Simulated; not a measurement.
**InPd: computed property card**

InPd:
Space group P4/mmm (No. 123); a = b = 3.266 Å, c = 3.276 Å, α = β = γ = 90.00°

| atom | site | symmetry | x | y | z |
|---|---|---|---|---|---|
| In | 1d | 4/mmm | 0.5000 | 0.5000 | 0.5000 |
| Pd | 1a | 4/mmm | 0.0000 | 0.0000 | 0.0000 |

Space group P4/mmm (No. 123), nearly CsCl type; conventional cell a = b = 3.2657 Å, c = 3.2764 Å, α = β = γ = 90.00°.

Method: the unnamed program at the r²SCAN level (PAW). The cell and atoms are relaxed at this level. Other levels are named where they apply.

**Cell and energy**

```
Property                                                      Result
-----------------------------------------------------  -------------
Volume per atom                                             17.47 Å³
Density                                                  10.51 g/cm³
Formation energy from the elements (no fitted shifts)  -0.57 eV/atom
```

**Electronic structure**

```
Quantity                                                                     Value
------------------------------------  --------------------------------------------
Electronic character                                             metallic (no gap)
Density of states at the Fermi level  0.31 states/eV per atom (mean over ±0.08 eV)
Gap with spin–orbit coupling                                       none (metallic)
```

**Mechanics**

```
Property                              Value
----------------------------------  -------
Bulk modulus (Birch–Murnaghan fit)  131 GPa
Pressure derivative B′                  5.6
```

**Charges**

```
Property                     Result
-------------  --------------------
Bader charges  In +0.62, Pd -0.62 e
```

The cell lies within 0.08 Å of space group Pm-3m (CsCl type), so the lower symmetry may be a remainder of the relaxation. Symmetry was held in the r²SCAN relaxation. No spin polarisation was allowed. Axis ratios of metals converge slowly with the k-mesh, so a and c are less sure than the volume. The references are the lowest solids computed at this level, not always the standard phases. Spin–orbit coupling is left out wherever it is not named.

Potentials: the earlier of the program's two PAW sets. The files were generated under PBE; for other functionals the program regenerates the frozen cores, and for LDA and PBEsol the local potential too.
